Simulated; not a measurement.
K$_{3}$IO:
```
K3IO
1.0
    5.13367     0.00000     0.00000
    0.00000     5.13367     0.00000
    0.00000     0.00000     5.13367
K I O
3 1 1
Cartesian
  2.56683   0.00000   0.00000
  0.00000   2.56683   0.00000
  0.00000   0.00000   2.56683
  2.56683   2.56683   2.56683
  0.00000   0.00000   0.00000
```

x, y and z are the axes in which the lattice vectors are written.

Give the high-frequency dielectric tensor and the Born effective charge tensors of the independent atoms from DFPT, LDA in a plane-wave PAW code.


ε∞:
```
3.38  0.00  0.00
0.00  3.38  0.00
0.00  0.00  3.38
```
Z* of atom 1 (K), rows: field, columns: displacement, in e:
```
1.18  0.00  0.00
0.00  1.12  0.00
0.00  0.00  1.12
```
Z* of atom 4 (I), rows: field, columns: displacement, in e:
```
-1.08   0.00   0.00
 0.00  -1.08   0.00
 0.00   0.00  -1.08
```
Z* of atom 5 (O), rows: field, columns: displacement, in e:
```
-2.34   0.00   0.00
 0.00  -2.34   0.00
 0.00   0.00  -2.34
```

Space group Pm-3m (anti-perovskite). The first step of the workflow began from a Materials Project structure, measured or hypothetical; the Crystallography Open Database files this formula in space group No. 221, but the cells were not matched. Its standing as an ambient phase is unchecked. The cell was relaxed with LDA under the symmetry of its start; whether a distortion lowers the energy is not shown. Spin–orbit coupling is left out wherever it is not named.

Potentials: the later of the program's two PAW sets.
